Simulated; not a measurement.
Relaxed structure of CH3OH on the (111) surface of Rh, one molecule per 25.4 Å² (the molecule's atoms stand last):

```yaml
crystal:
  lattice:
    - [5.41634, 0.00000, 0.00000]
    - [-2.70817, 4.69069, 0.00000]
    - [0.00000, 0.00000, 25.11262]
  atoms:
    - { symbol: Rh, position: [0.33333, 0.16667, 0.31856] }
    - { symbol: Rh, position: [0.33333, 0.66667, 0.31856] }
    - { symbol: Rh, position: [0.83333, 0.16667, 0.31856] }
    - { symbol: Rh, position: [0.83333, 0.66667, 0.31856] }
    - { symbol: Rh, position: [0.66612, 0.33383, 0.40454] }
    - { symbol: Rh, position: [0.66616, 0.83231, 0.40455] }
    - { symbol: Rh, position: [0.16695, 0.33336, 0.40460] }
    - { symbol: Rh, position: [0.16657, 0.83345, 0.40397] }
    - { symbol: Rh, position: [0.00059, 0.50128, 0.48944] }
    - { symbol: Rh, position: [0.00023, 0.99963, 0.48955] }
    - { symbol: Rh, position: [0.50212, 0.50153, 0.49240] }
    - { symbol: Rh, position: [0.49910, 0.99938, 0.48936] }
    - { symbol: C, position: [0.54901, 0.33508, 0.61933] }
    - { symbol: O, position: [0.43741, 0.47667, 0.58708] }
    - { symbol: H, position: [0.45887, 0.30050, 0.65976] }
    - { symbol: H, position: [0.78045, 0.47704, 0.62106] }
    - { symbol: H, position: [0.50362, 0.13041, 0.60164] }
    - { symbol: H, position: [0.23465, 0.34276, 0.57989] }
```

Computed with DFT PBE, scalar-relativistic, plane waves, PAW. Cutoff 420 eV; k points 4×4×1 on the computed 18-atom cell (Γ-centred); Gaussian smearing, width 0.10 eV; no spin polarisation. A dipole correction removes the field between periodic images along c.

The slab and the molecular layer are also computed alone at these places.

Q: How does the adsorption energy per molecule split into interaction and deformation?

A: E_ads = -0.285 eV: interaction of the rigid parts -0.269 eV, deformation of the slab +0.017 eV, deformation of the molecule with its lateral interactions -0.032 eV.

Q: How much charge moves across the plane at z = 13.46 Å, midway between slab and molecule?

A: About 0.04 electrons a cell move down to the slab; half the integral of |Δρ| is 0.42 e.

Q: How does the density difference (whole less rigid parts, positive where electrons gather), summed over the plane, run along c?

A:
| z (Å) | Δρ (e/Å) |
| --- | --- |
| 6.14 | -0.003 |
| 6.28 | -0.003 |
| 6.56 | -0.004 |
| 6.70 | -0.004 |
| 6.84 | -0.003 |
| 7.12 | 0.002 |
| 7.25 | 0.006 |
| 7.39 | 0.009 |
| 7.67 | 0.009 |
| 7.81 | -0.001 |
| 7.95 | -0.012 |
| 8.23 | 0.005 |
| 8.37 | 0.008 |
| 8.51 | 0.006 |
| 8.79 | 0.002 |
| 8.93 | 0.000 |
| 9.07 | -0.001 |
| 9.35 | -0.001 |
| 9.49 | 0.000 |
| 9.63 | 0.003 |
| 9.91 | 0.004 |
| 10.05 | -0.019 |
| 10.18 | -0.030 |
| 10.46 | 0.013 |
| 10.60 | 0.022 |
| 10.74 | 0.022 |
| 11.02 | 0.010 |
| 11.16 | -0.001 |
| 11.30 | -0.014 |
| 11.58 | -0.027 |
| 11.72 | -0.021 |
| 11.86 | 0.000 |
| 12.14 | 0.046 |
| 12.28 | -0.027 |
| 12.42 | -0.052 |
| 12.70 | 0.084 |
| 12.84 | 0.053 |
| 12.97 | 0.022 |
| 13.25 | 0.031 |
| 13.39 | 0.054 |
| 13.53 | 0.076 |
| 13.81 | 0.085 |
| 13.95 | 0.065 |
| 14.09 | 0.027 |
| 14.37 | -0.085 |
| 14.51 | -0.093 |
| 14.65 | -0.026 |
| 14.93 | -0.008 |
| 15.07 | -0.061 |
| 15.21 | -0.077 |
| 15.49 | -0.052 |
| 15.63 | -0.034 |
| 15.77 | -0.021 |
| 16.04 | -0.008 |
| 16.18 | -0.006 |
| 16.32 | -0.006 |
| 16.60 | -0.008 |
| 16.74 | -0.007 |
| 16.88 | -0.007 |
| 17.16 | -0.004 |
| 17.30 | -0.003 |
| 17.44 | -0.002 |
| 17.72 | -0.001 |
| 17.86 | -0.001 |
| 18.00 | -0.001 |
| 18.28 | 0.000 |
| 18.42 | 0.000 |
| 18.56 | 0.000 |
| 18.83 | 0.000 |
| 18.97 | 0.000 |

Spin polarisation was left out, and a magnetic state may lie lower.

Wall times, where recorded: PBE cell relaxation, 2.7 s; PBE single point (3 runs, 6 to 18 atoms), 2.3 to 20 s each; PBE relaxation (4 runs, 6 to 18 atoms), 13 s to 15 min each. They ran on 4 threads of Arm Neoverse V2 or Intel Xeon 6975P-C (Granite Rapids). Launch command of the longest: `dft run input.yaml --threads 4 --pin off --max-ram 10240MiB --backend cpu --events-out ev --progress --plain --runs-dir out`. The times give a sense of scale, and aren't a controlled comparison. The hosts were shared with other jobs. The program was a development build.
